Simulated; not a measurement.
PbSe (rock salt, Fm-3m) at seven volumes, PBE in a plane-wave PAW code, scaled uniformly. One row is withheld.

```
V (Å³/atom)  P (GPa)  gap on the k-mesh (eV)
-----------  -------  ----------------------
27.341          5.43                    0.12
28.242             ?                       ?
29.143          1.52                    0.34
30.045          0.00                    0.43
30.946         -1.29                    0.51
31.847         -2.39                    0.59
32.749         -3.32                    0.65
```

Fit the shown pressures and predict the withheld one.

P = (3/2)B₀(x^(7/2) − x^(5/2))[1 + (3/4)(B′ − 4)(x − 1)] with x = (V₀/V)^(2/3). Least squares on the six rows gives V₀ = 30.044 Å³/atom, B₀ = 46.7 GPa, B′ = 4.45. At V = 28.242, x = 1.0421 and P = 3.32 GPa. The run itself gave 3.32 GPa.

Do the same for the gap.

A parabola in y = ln(V/V₀) gives E_g = 0.43 + (2.9)y + (-4)y² eV; at y = -0.0619 that is 0.24 eV. The run gave 0.23 eV.

Symmetry was held in the PBE relaxation; of distortions, only those at the zone centre were tested. Spin–orbit coupling is left out wherever it is not named.

Potentials: the later of the program's two PAW sets.
